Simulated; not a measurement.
## Is this ZnS₇ stable against decomposition?

The calculation used DFT PBE, scalar-relativistic, plane waves, PAW. All cells share a 420 eV cutoff and Γ-centred k meshes spaced about 0.3 Å⁻¹ or finer (0.25 for metals, 2π included). No spin polarisation.

The zero of energy is the elements' standard structures at the same level; no fitted shifts are applied.

All energies are static (0 K, no zero-point motion). No dispersion correction is applied, so the spacing and binding between layers, chains or molecules are poorly described (ZnS7 P2). The reference form of S is held partly by dispersion forces, which this level lacks.

The competitors are the elements and 2 reference phases of this chemical system (from databases or known types: ZnS, ZnS2), relaxed at the same level; other known phases may be missing.

The candidate was reached from: a cell proposed by chemical analogy.

```yaml
crystal:
  lattice:
    - [4.50818, 0.00000, 0.00000]
    - [0.00000, 5.42118, 0.00000]
    - [-1.17798, 0.00000, 11.44591]
  atoms:
    - { symbol: Zn, position: [0.00000, 0.77420, 0.00000] }
    - { symbol: S, position: [0.88341, 0.54448, 0.26462] }
    - { symbol: S, position: [0.19678, 0.71149, 0.38046] }
    - { symbol: S, position: [0.70377, 0.79791, 0.13913] }
    - { symbol: S, position: [0.11658, 0.54448, 0.73538] }
    - { symbol: S, position: [0.80322, 0.71149, 0.61954] }
    - { symbol: S, position: [0.29623, 0.79791, 0.86087] }
    - { symbol: S, position: [0.00000, 0.93007, 0.50000] }
```

Q: Is it stable, and against what?

A: Not stable. Its formation energy is -0.026 eV/atom. The lowest competing mixture at this composition is this:

| phase | space group | source | share of atoms | ΔE_f (eV/atom) |
| --- | --- | --- | --- | --- |
| S | - | element | 0.7500 | -0.0011 |
| ZnS | F-43m (No. 216) | COD | 0.2500 | -0.822 |

The lowest database cell of S (-0.0011) lies slightly below the reference, hence the non-zero entry.

The mixture lies at -0.206 eV/atom, and the candidate lies 180 meV/atom above it. The candidate matches no cell in the subsets of the Crystallography Open Database and the Materials Project at hand. It is metastable at best. Phonons aren't part of this comparison. It holds S–S units of three or more atoms (shortest 2.05 Å).
